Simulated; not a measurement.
Given:

TaGe₂:
Space group P6/mmm (No. 191); a = 4.6087 Å, b = 4.6087 Å, c = 2.6917 Å, α = 90.00°, β = 90.00°, γ = 120.00°

| atom | site | symmetry | x | y | z |
|---|---|---|---|---|---|
| Ta | 1a | 6/mmm | 0.0000 | 0.0000 | 0.0000 |
| Ge | 2d | -6m2 | 0.3333 | 0.6667 | 0.5000 |

This is the PBEsol-relaxed structure.

All from PBEsol in a plane-wave PAW code, unless another level is named. Give the highest zone-centre frequency.

216 cm⁻¹.

Give the bulk modulus (Birch–Murnaghan fit).

132 GPa.

A made-up cell: these elements were put on the sites of a structure type; neither database checked (COD, Materials Project) lists it. COD files the formula under space group No. 180, so this cell is another polymorph or a model. Whether it is the stable phase at ambient conditions was not checked. Symmetry was held in the PBEsol relaxation. At this level the phase is dynamically unstable (imaginary phonons). No spin polarisation was allowed. As this level gives no gap, phonon frequencies hold no LO–TO term and depend on the k-mesh and smearing (Fermi–Dirac, 0.1 eV here). On the denser mesh and wider smearing of the elastic run this cell carries a stress of 0.4 GPa. Scalar-relativistic: spin–orbit coupling is off unless named, which matters more the heavier the elements.

Potentials: the earlier of the program's two PAW sets. The files were generated under PBE; for other functionals the program regenerates the frozen cores, and for LDA and PBEsol the local potential too.
